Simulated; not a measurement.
SiO2:
```cif
data_O8Si4
_chemical_formula_sum 'Si4 O8'
_space_group_name_H-M_alt 'P 1'
_space_group_IT_number 1
_cell_length_a 5.02806
_cell_length_b 5.02806
_cell_length_c 7.00967
_cell_angle_alpha 90.000
_cell_angle_beta 90.000
_cell_angle_gamma 90.000
loop_
_space_group_symop_operation_xyz
  'x, y, z'
loop_
_atom_site_label
_atom_site_type_symbol
_atom_site_fract_x
_atom_site_fract_y
_atom_site_fract_z
_atom_site_occupancy
Si1 Si 0.70192 0.70192 0.50000 1
Si2 Si 0.79808 0.20192 0.75000 1
Si3 Si 0.29808 0.29808 0.00000 1
Si4 Si 0.20192 0.79808 0.25000 1
O1 O 0.89804 0.76042 0.32164 1
O2 O 0.73958 0.39804 0.57164 1
O3 O 0.10196 0.23958 0.82164 1
O4 O 0.26042 0.60196 0.07164 1
O5 O 0.39804 0.73958 0.42836 1
O6 O 0.23958 0.10196 0.17836 1
O7 O 0.60196 0.26042 0.92836 1
O8 O 0.76042 0.89804 0.67836 1
```

Relaxed with PBEsol.

Q: Which orbitals make up the states near the band edges in DFT-PBEsol with PAW potentials?

A: Top 1 eV of the valence band: O 2p 97 %. Bottom 1 eV of the conduction band: Si 3s 40 %, O 2s 20 %, Si 3p 15 %, O 2p 5 %, outside the projected shells 20 %. Projections are on Löwdin-orthogonalised atomic valence shells; empty p or d shells of many metals are not among them.

Q: Tabulate the density of states.

A: States/eV per cell of 12 atoms, in 0.25 eV bins, energy from the valence-band maximum.

| E (eV) | total | O 2p | Si 3p | O 2s |
|---|---|---|---|---|
| -7.85 | 2.50 | 1.63 | 0.17 | 0.13 |
| -7.60 | 0.99 | 0.66 | 0.08 | 0.05 |
| -7.35 | 0.40 | 0.27 | 0.04 | 0.02 |
| -7.10 | 1.92 | 1.32 | 0.19 | 0.10 |
| -6.85 | 2.80 | 1.95 | 0.31 | 0.13 |
| -6.60 | 3.40 | 2.40 | 0.41 | 0.15 |
| -6.35 | 3.63 | 2.61 | 0.50 | 0.14 |
| -6.10 | 2.64 | 1.93 | 0.43 | 0.07 |
| -5.85 | 1.22 | 0.90 | 0.25 | 0.02 |
| -5.60 | 4.52 | 3.41 | 1.02 | 0.02 |
| -5.35 | 15.81 | 12.24 | 3.31 | 0.06 |
| -5.10 | 11.65 | 9.23 | 2.24 | 0.03 |
| -4.85 | 0.02 | 0.01 | 0.00 | 0.00 |
| -4.60 | 0.00 | 0.00 | 0.00 | 0.00 |
| -4.35 | 0.00 | 0.00 | 0.00 | 0.00 |
| -4.10 | 0.00 | 0.00 | 0.00 | 0.00 |
| -3.85 | 0.00 | 0.00 | 0.00 | 0.00 |
| -3.60 | 0.00 | 0.00 | 0.00 | 0.00 |
| -3.35 | 0.00 | 0.00 | 0.00 | 0.00 |
| -3.10 | 9.72 | 7.81 | 1.22 | 0.49 |
| -2.85 | 9.78 | 8.38 | 0.81 | 0.38 |
| -2.60 | 10.96 | 9.73 | 0.66 | 0.31 |
| -2.35 | 11.75 | 10.61 | 0.60 | 0.28 |
| -2.10 | 10.11 | 9.32 | 0.41 | 0.17 |
| -1.85 | 14.81 | 13.70 | 0.59 | 0.22 |
| -1.60 | 11.04 | 10.38 | 0.32 | 0.11 |
| -1.35 | 5.09 | 4.82 | 0.10 | 0.06 |
| -1.10 | 9.10 | 8.64 | 0.17 | 0.12 |
| -0.85 | 11.91 | 11.41 | 0.21 | 0.12 |
| -0.60 | 9.55 | 9.21 | 0.13 | 0.10 |
| -0.35 | 11.04 | 10.76 | 0.09 | 0.08 |
| -0.10 | 3.15 | 3.09 | 0.02 | 0.01 |
| 0.15 | 0.00 | 0.00 | 0.00 | 0.00 |
| 0.40 | 0.00 | 0.00 | 0.00 | 0.00 |
| 0.65 | 0.00 | 0.00 | 0.00 | 0.00 |
| 0.90 | 0.00 | 0.00 | 0.00 | 0.00 |
| 1.15 | 0.00 | 0.00 | 0.00 | 0.00 |
| 1.40 | 0.00 | 0.00 | 0.00 | 0.00 |
| 1.65 | 0.00 | 0.00 | 0.00 | 0.00 |
| 1.90 | 0.00 | 0.00 | 0.00 | 0.00 |
| 2.15 | 0.00 | 0.00 | 0.00 | 0.00 |
| 2.40 | 0.00 | 0.00 | 0.00 | 0.00 |
| 2.65 | 0.00 | 0.00 | 0.00 | 0.00 |
| 2.90 | 0.00 | 0.00 | 0.00 | 0.00 |
| 3.15 | 0.00 | 0.00 | 0.00 | 0.00 |
| 3.40 | 0.00 | 0.00 | 0.00 | 0.00 |
| 3.65 | 0.00 | 0.00 | 0.00 | 0.00 |
| 3.90 | 0.00 | 0.00 | 0.00 | 0.00 |
| 4.15 | 0.00 | 0.00 | 0.00 | 0.00 |
| 4.40 | 0.00 | 0.00 | 0.00 | 0.00 |
| 4.65 | 0.00 | 0.00 | 0.00 | 0.00 |
| 4.90 | 0.00 | 0.00 | 0.00 | 0.00 |
| 5.15 | 0.00 | 0.00 | 0.00 | 0.00 |
| 5.40 | 0.00 | 0.00 | 0.00 | 0.00 |
| 5.65 | 0.06 | 0.00 | 0.00 | 0.01 |
| 5.90 | 0.28 | 0.01 | 0.02 | 0.06 |
| 6.15 | 0.44 | 0.02 | 0.06 | 0.09 |
| 6.40 | 0.58 | 0.03 | 0.11 | 0.12 |
| 6.65 | 0.74 | 0.05 | 0.16 | 0.15 |
| 6.90 | 0.91 | 0.06 | 0.23 | 0.18 |
| 7.15 | 1.12 | 0.08 | 0.31 | 0.22 |
| 7.40 | 1.54 | 0.12 | 0.46 | 0.30 |
| 7.65 | 1.63 | 0.13 | 0.52 | 0.32 |
| 7.90 | 2.20 | 0.18 | 0.74 | 0.44 |
| 8.15 | 2.35 | 0.20 | 0.85 | 0.45 |
| 8.40 | 2.55 | 0.22 | 1.04 | 0.47 |
| 8.65 | 1.90 | 0.14 | 0.91 | 0.31 |
| 8.90 | 7.98 | 0.58 | 4.17 | 1.03 |
| 9.15 | 8.28 | 0.64 | 4.06 | 0.93 |
| 9.40 | 8.03 | 0.67 | 3.64 | 0.63 |
| 9.65 | 12.40 | 1.16 | 6.26 | 1.09 |
| 9.90 | 9.25 | 0.90 | 4.69 | 0.98 |
| 10.15 | 6.54 | 0.71 | 3.21 | 0.65 |
| 10.40 | 5.70 | 0.66 | 2.58 | 0.43 |

Space group P4_12_12. The cell was relaxed with PBEsol under the symmetry of its start.

Potentials: the earlier of the program's two PAW sets. The files were generated under PBE; for other functionals the program regenerates the frozen cores, and for LDA and PBEsol the local potential too.
